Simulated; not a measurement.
## A plane-wave run on LuBi₂ClO₄

Input file of the program:

```yaml
crystal:
  lattice:
    - [3.88960333, 0.00684401, 0.00280305]
    - [0.00684401, 3.91604167, 0.00086263]
    - [0.00649175, 0.00199846, 9.03422373]
  atoms:
    - { symbol: Cl, position: [0.005289, 0.937079, 0.487842] }
    - { symbol: Lu, position: [0.016239, 0.997164, 0.013488] }
    - { symbol: O, position: [0.497036, 0.015202, 0.852453] }
    - { symbol: O, position: [0.091398, 0.516866, 0.862156] }
    - { symbol: O, position: [0.576587, 0.974712, 0.146659] }
    - { symbol: O, position: [0.992866, 0.502367, 0.14292] }
    - { symbol: Bi, position: [0.536701, 0.540266, 0.732287] }
    - { symbol: Bi, position: [0.473257, 0.47113, 0.284908] }
kpoints:
  mp_grid: { grid: [5, 5, 2], shift: [0.5, 0.0, 0.5] }
magnetization:
  spin_polarized: false
scf:
  occupations: { method: gaussian, width: 0.0107 }
  lower_state_search: "off"
  max_iter: 200
hamiltonian:
  pseudopotentials: { kind: paw }
  xc: r2scan
basis:
  ecutwfc: 500
  fft_grid_basis: typed
output:
  forces: true
  stress: true
  eigenvalues: true
  populations: true
  elf: true
  write_potential: true
  volumetric_format: npy
  dos:
    e_range: [-12, 8]
    de: 0.05
    projected: { site_lists: { Bi: [Bi], Cl: [Cl], Lu: [Lu], O: [O] } }
checkpoint:
  read: saved_state
```

The saved state is an earlier solution for the same cell, perhaps on another mesh. 

Output (shortened):

```
Lu: projections on atomic orbitals take those of the free atom [Kr 4d10] 4f14 5s2 5p6 5d1 6s2, of charge +0.00 (hamiltonian.pseudopotentials.projection_atoms); the dataset's partial waves leave at most 5.1e-5 of an orbital's norm unspanned inside its sphere
Pseudopotentials: kind: paw
Pseudopotential: Cl, paw, valence charge 7, recommended cutoff 500 eV (meta_gga), Cl.paw
Pseudopotential: Lu, paw, valence charge 25, recommended cutoff 500 eV (meta_gga), Lu.paw
Pseudopotential: O, paw, valence charge 6, recommended cutoff 500 eV (meta_gga), O.paw
Pseudopotential: Bi, paw, valence charge 15, recommended cutoff 500 eV (meta_gga), Bi.paw
Functional definition: r2SCAN
  exchange = r2scan_x(k0 = k0, k1 = k1, a1 = a1)
  correlation = r2scan_c
Crystal: 8 atoms, lattice volume = 137.607 Å³
Basis set: ecut = 500 eV, 3469 PW (Γ), exchange–correlation on 120×120×288 points (64 copies of the dense FFT grid, shifted against one another)
Bands: 52, of which v1, the nominal top of the filled ones, is band 43 counted from 1 (42 counted from 0)
Symmetry: 1 space group operations
Space group: P1 (ITA 1), of the structure as read, at distance tolerance 5.2e-5 Å
k-points: 25 of 50 (time reversal used)
Initial density: read from a saved state, or passed on in memory by an earlier SCF of this step, an earlier step, the calling program or the single point that the run made first
Functional: x = r2scan, c = r2scan; τ floored in thin density (d = 2e-4 eV/Å³)
SCF iter   1: F=-42929.6519 eV  Δρ=1.25e-3  dr2=6.06e-3  dr2_τ=1.43e-3
SCF iter   2: F=-42929.6563 eV  Δρ=7.18e-4  dr2=6.12e-4  dr2_τ=1.64e-4
SCF iter   3: F=-42929.6565 eV  Δρ=2.72e-4  dr2=1.75e-4  dr2_τ=2.88e-5
SCF iter   4: F=-42929.6566 eV  Δρ=9.63e-5  dr2=1.36e-5  dr2_τ=7.59e-7
SCF iter   5: F=-42929.6566 eV  Δρ=6.09e-5  dr2=4.14e-6  dr2_τ=4.61e-7
SCF iter   6: F=-42929.6566 eV  Δρ=1.81e-5  dr2=3.55e-7  dr2_τ=6.25e-8
SCF iter   7: F=-42929.6566 eV  Δρ=7.65e-6  dr2=6.30e-8  dr2_τ=1.06e-8
Free energy (F): -42929.6566 eV
Harris-Foulkes:  -42929.6566 eV  (|F-HF|=1.48e-9)
Internal energy: -42929.6566 eV  (E = F + TS)
E sigma→0 (E₀):  -42929.6566 eV
Fermi energy:    10.0226 eV
--- Per-component energies (eV) ---
  E_band       = -265.5511
  E_kinetic    = 1883.0648
  E_local      = -14879.3875  (includes V_loc(G=0)·N_el)
  E_nonlocal   = 1919.9902
  E_hartree    = 6137.9383
  E_xc         = -895.4102
  E_vxc        = -1163.4331  (∫ρ·V_xc dr)
  E_paw        = -30068.0284  (= ΣΔE_a)
  E_vpaw       = -372.8510  (= ΣTr[D̂ρ^β])
  E_aug_tail   = 0.0036  (compensation charges beyond the density's cutoff)
  E_vtau       = 71.1807  (kinetic-family band-sum trace: ∫τ·v_τ [+ j·A + Jᵃ·Aᵃ] dr)
  E_ewald      = -7029.9918
  E_core_change = 2.1644  (= ΣΔE_core)
  E_smearing   =  0.0000  (= −TS)
--- Forces (eV/Å), atoms counted from 1 ---
  atom   1  Cl     0.1817     0.2507    -0.1445
  atom   2  Lu     1.0985     0.1875    -1.5370
  atom   3  O      1.8562     0.2211    -0.3925
  atom   4  O     -2.1776    -0.0795    -0.3424
  atom   5  O     -3.1612     0.4104     2.0813
  atom   6  O      1.2293    -0.7752     1.6802
  atom   7  Bi     0.3154    -0.4631     0.8182
  atom   8  Bi     0.6577     0.2481    -2.1634
--- Stress (GPa, compression-positive) ---
       -3.8336      -0.1019      -2.2388
       -0.1019      -3.3125       1.2140
       -2.2388       1.2140      -2.1087
  P = ⅓ Tr σ = -3.0850 GPa (-30.850 kbar)
--- Löwdin populations: 8 sites ---
  site symbol       q [e]
     0     Cl      7.5407
     1     Lu     23.8784
     2      O      6.7859
     3      O      6.7812
     4      O      6.7423
     5      O      6.7475
     6     Bi     13.6079
     7     Bi     13.6153
  spilling = 0.0035 (of n_electrons = 86.0000)
```

Origin: a known structure type with other elements, at an estimated volume, so it need not be a known compound. Caveats: atoms or cell far from equilibrium.

The run behind this (8 atoms in its input) needed 79 s (wall time) on one thread (processor not recorded). The program was a development build.
